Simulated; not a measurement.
SmSI:
```
SmSI
1.0
    2.30209     1.32911    10.84786
   -2.30209     1.32911    10.84786
    0.00000    -2.65822    10.84786
I S Sm
2 2 2
Direct
  0.11490   0.11490   0.11490
  0.88510   0.88510   0.88510
  0.30135   0.30135   0.30135
  0.69865   0.69865   0.69865
  0.38810   0.38810   0.38810
  0.61190   0.61190   0.61190
```
Starting moments (μB, in the order of the atoms I I S S Sm Sm): -0.1 -0.1 -0.2 -0.2 5.3 5.3.

Relaxed with r²SCAN+D4. Special points in fractions of this cell's reciprocal vectors: Γ (0.000, 0.000, 0.000); T (0.500, 0.500, 0.500); H2 (0.823, 0.177, 0.500); H0 (0.500, -0.177, 0.177); L (0.500, 0.000, 0.000); S0 (0.338, -0.338, 0.000); S2 (0.662, 0.000, 0.338); F (0.500, 0.000, 0.500).

### Question
List the band energies nearest the valence-band maximum at these points for the unnamed program at the r²SCAN+D4 level (PAW).

### Answer
In eV from the valence-band maximum; about four levels below and three above (degenerate sets whole), none deeper than 8.9 eV; points with the same levels are listed once.

```
k                             below                above
----  -----------------------------  -------------------
Γ ↑   -0.28 -0.28 -0.23 -0.12 -0.12       0.35 0.48 0.52
T ↑         -0.20 -0.20 -0.19 -0.19       0.38 0.41 0.57
H2 ↑        -0.83 -0.65 -0.61 -0.23  0.35 0.36 0.59 0.59
L ↑         -0.75 -0.57 -0.37 -0.34       0.29 0.39 0.60
S0 ↑        -0.83 -0.64 -0.62 -0.24  0.35 0.36 0.59 0.59
F ↑         -0.78 -0.76 -0.47 -0.37       0.31 0.37 0.55
Γ ↓    -0.75 -0.75 -0.52 -0.52 0.00       3.06 3.29 3.42
T ↓   -0.64 -0.64 -0.62 -0.62 -0.41       3.08 3.24 3.44
H2 ↓        -1.10 -0.88 -0.83 -0.38       3.20 3.20 3.38
L ↓         -1.17 -0.70 -0.49 -0.40       3.07 3.20 3.37
S0 ↓        -1.14 -0.87 -0.83 -0.38       3.20 3.20 3.37
F ↓         -1.00 -0.87 -0.69 -0.58       3.07 3.19 3.37
```

Space group R-3m. The workflow started from an entry of the Crystallography Open Database (COD). Its standing as an ambient phase is unchecked. Symmetry was held in the r²SCAN+D4 relaxation; its stability against distortions is not shown here. The final state is ferromagnetic, the only order run, not a proven ground state. The 4f shell is in the valence, and the state reached may lie above the lowest one. Other orbital occupations within this spin state were not tried. No Hubbard U is applied. Scalar-relativistic: spin–orbit coupling is off unless named, which matters more the heavier the elements.

Potentials: the later of the program's two PAW sets.
